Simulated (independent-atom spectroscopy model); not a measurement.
X-ray reflectivity of BN / NbN / MoS₂ / Si

Calculated: specular X-ray reflectivity by Parratt recursion with Névot-Croce roughness and Henke factors; no beam divergence or background; θ is the grazing angle of incidence, not 2θ. Photon energy 8047.8 eV; layers from the top.

| layer | density (g/cm³) | thickness (nm) | roughness of its top (nm) |
| --- | --- | --- | --- |
| BN | 1.85 | 5.19 | 0.81 |
| NbN | 7.77 | 19.3 | 0.24 |
| MoS₂ | 4.89 | 7.53 | 0.89 |
| Si | 2.33 | substrate | 0.47 |

| θ (°) | log₁₀ R |
| --- | --- |
| 0.08 | 0.00 |
| 0.11 | -0.01 |
| 0.14 | -0.01 |
| 0.17 | -0.01 |
| 0.2 | -0.02 |
| 0.23 | -0.02 |
| 0.26 | -0.03 |
| 0.29 | -0.04 |
| 0.32 | -0.06 |
| 0.35 | -0.11 |
| 0.38 | -0.27 |
| 0.41 | -0.76 |
| 0.44 | -1.38 |
| 0.47 | -1.69 |
| 0.5 | -1.56 |
| 0.53 | -1.49 |
| 0.56 | -1.69 |
| 0.59 | -2.32 |
| 0.62 | -2.80 |
| 0.65 | -2.05 |
| 0.68 | -1.86 |
| 0.71 | -2.00 |
| 0.74 | -2.44 |
| 0.77 | -2.91 |
| 0.8 | -2.55 |
| 0.83 | -2.39 |
| 0.86 | -2.48 |
| 0.89 | -2.71 |
| 0.92 | -2.83 |
| 0.95 | -2.80 |
| 0.98 | -2.88 |
| 1.01 | -3.14 |
| 1.04 | -3.37 |
| 1.07 | -3.17 |
| 1.1 | -3.02 |
| 1.13 | -3.06 |
| 1.16 | -3.35 |
| 1.19 | -3.94 |
| 1.22 | -4.00 |
| 1.25 | -3.54 |
| 1.28 | -3.39 |
| 1.31 | -3.47 |
| 1.34 | -3.76 |
| 1.37 | -4.11 |
| 1.4 | -3.97 |
| 1.43 | -3.75 |
| 1.46 | -3.73 |
| 1.49 | -3.89 |
| 1.52 | -4.09 |
| 1.55 | -4.01 |

The reflectivity stays below one half from 0.41° on. Away from its ends the grid shows 8 minima deeper than 0.02 in log₁₀ R, and log₁₀ R is -4.0 at 1.55°.
